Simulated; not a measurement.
Unnamed-code input:

Unnamed-code input:
```yaml
crystal:
  lattice:
    - [2.1727091234, 1.2544141972, 3.7477832987]
    - [-2.1727091234, 1.2544141972, 3.7477832987]
    - [0.0, -2.5088283945, 3.7477832987]
  atoms:
    - { symbol: Sb, position: [0.233, 0.233, 0.233] }
    - { symbol: Sb, position: [0.767, 0.767, 0.767] }
kpoints:
  mp_grid: { grid: [7, 7, 7] }
hamiltonian:
  xc: r2scan
  pseudopotentials: { paw: { folder: ./paw }, kind: paw }
scf:
  occupations: { method: gaussian, width: 0.05 }
relax:
  f_tol: 0.02
  max_steps: 150
  cell: {}
output: { eigenvalues: true }
```

Output (shortened):

```
Relaxation: its limit of steps is 150 (relax.max_steps)
Pseudopotentials: kind: paw
Pseudopotential: Sb, paw, valence charge 15
Functional definition: r2SCAN
Crystal: 2 atoms, lattice volume = 61.287 Å³
Basis set: ecut = 500 eV, 1543 PW (Γ), exchange–correlation on 144×144×144 points (64 copies of the dense FFT grid, shifted against one another)
Bands: 19, of which v1, the nominal top of the filled ones, is band 15 counted from 1 (14 counted from 0)
Symmetry: 12 space group operations
Space group: R-3m (ITA 166), of the structure as read, at distance tolerance 3.9e-5 Å
k-points: 44 of 343
PAW frozen core: Sb, regenerated for the run's functional
Initial density: superposition of atomic densities (chi_scale 0.1, normalization cell)
Initial wavefunctions: pseudopotential atomic-orbital guess
Eigensolver: davidson
Functional: x = r2scan, c = r2scan; τ floored in thin density (d = 2e-4 eV/Å³)
all-band conjugate gradients solve this SCF's bands
SCF 1 converged in 7 iterations: F = -12998.403679 eV  dr2 = 1.37e-9
relax step   1: F+E_penalty+E_count = -12998.40367939 eV  Δ(F+E_penalty+E_count) = +0.000e0 eV  max|allowed force component| = 6.087e-3 eV/Å  Δτ_max = 0.0000 Å  P = +0.946 GPa  Ω = 61.287 Å³  (7 SCF iters, dr2 threshold 1.00e-7 eV, accepted)
density extrapolation: transplant  |δρ|_rms = 1.738e-2 e/Å³  SAD shift = 3.540e-2 e/Å³
Crystal: 2 atoms, lattice volume = 63.163 Å³
Basis set: ecut = 500 eV, 1579 PW (Γ), exchange–correlation on 144×144×144 points (64 copies of the dense FFT grid, shifted against one another)
Initial density: handed on by an earlier stage of this run
Initial wavefunctions: those handed on with the density
SCF 2 converged in 6 iterations: F = -12998.407778 eV  dr2 = 1.12e-8
relax step   2: F+E_penalty+E_count = -12998.40777758 eV  Δ(F+E_penalty+E_count) = -4.098e-3 eV  max|allowed force component| = 9.531e-2 eV/Å  Δτ_max = 0.0074 Å  P = -0.494 GPa  Ω = 63.163 Å³  energy of the carried Pulay correction = -1.710e-4 eV  (6 SCF …
density extrapolation: transplant  |δρ|_rms = 1.704e-2 e/Å³  SAD shift = 1.743e-2 e/Å³
Crystal: 2 atoms, lattice volume = 62.932 Å³
Basis set: ecut = 500 eV, 1585 PW (Γ), exchange–correlation on 144×144×144 points (64 copies of the dense FFT grid, shifted against one another)
SCF 3 converged in 4 iterations: F = -12998.409645 eV  dr2 = 1.30e-7
relax step   3: F+E_penalty+E_count = -12998.40964493 eV  Δ(F+E_penalty+E_count) = -1.867e-3 eV  max|allowed force component| = 2.986e-2 eV/Å  Δτ_max = 0.0057 Å  P = -0.092 GPa  Ω = 62.932 Å³  energy of the carried Pulay correction = -1.540e-4 eV  (4 SCF …
density extrapolation: transplant  |δρ|_rms = 1.726e-2 e/Å³  SAD shift = 1.457e-2 e/Å³
Crystal: 2 atoms, lattice volume = 62.994 Å³
Basis set: ecut = 500 eV, 1593 PW (Γ), exchange–correlation on 144×144×144 points (64 copies of the dense FFT grid, shifted against one another)
SCF 4 converged in 4 iterations: F = -12998.410094 eV  dr2 = 8.51e-8
relax step   4: F+E_penalty+E_count = -12998.41009416 eV  Δ(F+E_penalty+E_count) = -4.492e-4 eV  max|allowed force component| = 4.064e-3 eV/Å  Δτ_max = 0.0045 Å  P = +0.053 GPa  Ω = 62.994 Å³  energy of the carried Pulay correction = -1.639e-4 eV  (4 SCF …
density extrapolation: transplant  |δρ|_rms = 1.737e-2 e/Å³  SAD shift = 5.342e-3 e/Å³
Crystal: 2 atoms, lattice volume = 63.100 Å³
SCF 5 converged in 4 iterations: F = -12998.410105 eV  dr2 = 4.98e-9
relax step   5: F+E_penalty+E_count = -12998.41010508 eV  Δ(F+E_penalty+E_count) = -1.092e-5 eV  max|allowed force component| = 6.219e-3 eV/Å  Δτ_max = 0.0018 Å  P = +0.017 GPa  Ω = 63.100 Å³  energy of the carried Pulay correction = -1.735e-4 eV  (4 SCF …
Crystal: 2 atoms, lattice volume = 63.100 Å³
Initial wavefunctions: pseudopotential atomic-orbital guess (no wavefunctions were taken with the density)
SCF 6 converged in 5 iterations: F = -12998.410298 eV  dr2 = 5.99e-12
relax step   6: F+E_penalty+E_count = -12998.41029763 eV  Δ(F+E_penalty+E_count) = -1.926e-4 eV  max|allowed force component| = 6.079e-3 eV/Å  Δτ_max = 0.0000 Å  P = +0.018 GPa  Ω = 63.100 Å³  stress off target by 3.52e-2 GPa  SCF on the basis re-selected at …
SCF converged after 5 iterations
Stability not checked: this state was not tested for a lower state beside it, because too few of the mixer's solves of this state at the end of the SCF gave a …
Free energy (F): -12998.410298 eV
Harris-Foulkes:  -12998.410298 eV  (|F-HF|=1.27e-11)
Internal energy: -12998.410297 eV  (E = F + TS)
E sigma→0 (E₀):  -12998.410298 eV
Entropy (-TS):    0.000000 eV ( 0.000 meV/atom)
Fermi energy:    9.646994 eV
--- Per-component energies (eV) ---
  E_band       = -370.839093
  E_kinetic    = 323.174771
  E_local      = -3244.810675  (includes V_loc(G=0)·N_el)
  E_nonlocal   = 779.315367
  E_hartree    = 1343.661534
  E_xc         = -181.278177
  E_vxc        = -190.475197  (∫ρ·V_xc dr)
  E_paw        = -9132.498623  (= ΣΔE_a)
  E_vpaw       = -736.648487  (= ΣTr[D̂ρ^β])
  E_aug_tail   = 0.000085  (compensation charges beyond the density's cutoff)
  E_vtau       = 11.282014  (kinetic-family band-sum trace: ∫τ·v_τ [+ j·A + Jᵃ·Aᵃ] dr)
  E_ewald      = -2886.986693
  E_core_change = 1.012114  (= ΣΔE_core)
  E_smearing   =  0.000000  (= −TS)
  E_closure    =  0.000000  (closes the sum)
  Σ components = -12998.410298   (vs F -12998.410298, Δ=0.00e0)
--- Forces (eV/Å), atoms counted from 1 ---
  atom   1  Sb     0.00000000     0.00000000     0.00607910
  atom   2  Sb     0.00000000     0.00000000    -0.00607910
  max |Σ_I F_I| component: 2.08e-17 eV/Å
--- Stress (GPa, compression-positive) ---
        0.009695       0.000000       0.000000
        0.000000       0.009695       0.000000
        0.000000       0.000000       0.035183
  P = ⅓ Tr σ = 0.0182 GPa (0.182 kbar)
  The stress holds the Pulay correction. Without it, at fixed plane waves, as pw.x and ABINIT print it: P = 0.0044 GPa
  The stress includes an estimate of the error left by incomplete SCF convergence (largest component  0.0000 GPa …
--- Band table (eV; the first three rows and the last of 44) ---
  k-point 0: bands = ["-20.6660", "-20.6660", "-20.5786", "-20.5786", "-20.5442", "-20.4627", "-20.4627", "-20.4533", "-20.3842", "-20.3842", "-3.4356", "4.5789", "7.4350", "7.6774", "7.6774", "11.5543", "12.2730", "12.2730", "15.2362"]
  k-point 1: bands = ["-20.6593", "-20.6548", "-20.5748", "-20.5716", "-20.5399", "-20.4681", "-20.4659", "-20.4587", "-20.3948", "-20.3916", "-3.2070", "3.6725", "7.4580", "7.6077", "8.0095", "11.4760", "11.8075", "11.8512", "14.5811"]
  k-point 2: bands = ["-20.6426", "-20.6240", "-20.5663", "-20.5530", "-20.5272", "-20.4827", "-20.4826", "-20.4674", "-20.4212", "-20.4103", "-2.5320", "1.9430", "7.4415", "7.4844", "8.5597", "10.6540", "10.8985", "11.0033", "15.1973"]
  k-point 43: bands = ["-20.6280", "-20.6241", "-20.5632", "-20.5597", "-20.5284", "-20.4753", "-20.4730", "-20.4686", "-20.4301", "-20.4267", "-1.8696", "0.6741", "6.2403", "7.5601", "8.7656", "10.6502", "10.9112", "12.6897", "16.1583"]
  band table: 19 of 19 bands, residual norms ≤ 1.0e-3 eV
--- Relaxed structure (5 steps of the walk, 5 accepted, 1 SCFs on fresh bases) ---
  F+E_penalty+E_count = -12998.41029763 eV   max|allowed force component| = 6.079e-3 eV/Å   (the final SCF, on the basis selected at the relaxed cell)
to start a new deck from the relaxed geometry:
  cell:  # Å, volume = 63.1000 Å³
    - [2.1755527140242723, 1.2560559450610198, 3.848573013851653]
    - [-2.1755527140242723, 1.2560559450610198, 3.848573013851653]
    - [0.0, -2.5121118901733843, 3.8485730138348955]
  atoms:
    - { symbol: Sb, position: [0.2312760296604517, 0.2312760296604517, 0.23127602966045166] }
    - { symbol: Sb, position: [0.7687239703395486, 0.7687239703395486, 0.7687239703395484] }
```

Cost: very roughly 50 core-seconds on shared cores.

The cell was relaxed with r²SCAN under the symmetry of its start. Spin–orbit coupling is left out wherever it is not named.

Potentials: the earlier of the program's two PAW sets. The files were generated under PBE; for other functionals the program regenerates the frozen cores, and for LDA and PBEsol the local potential too.

The unnamed code is a plane-wave DFT program.
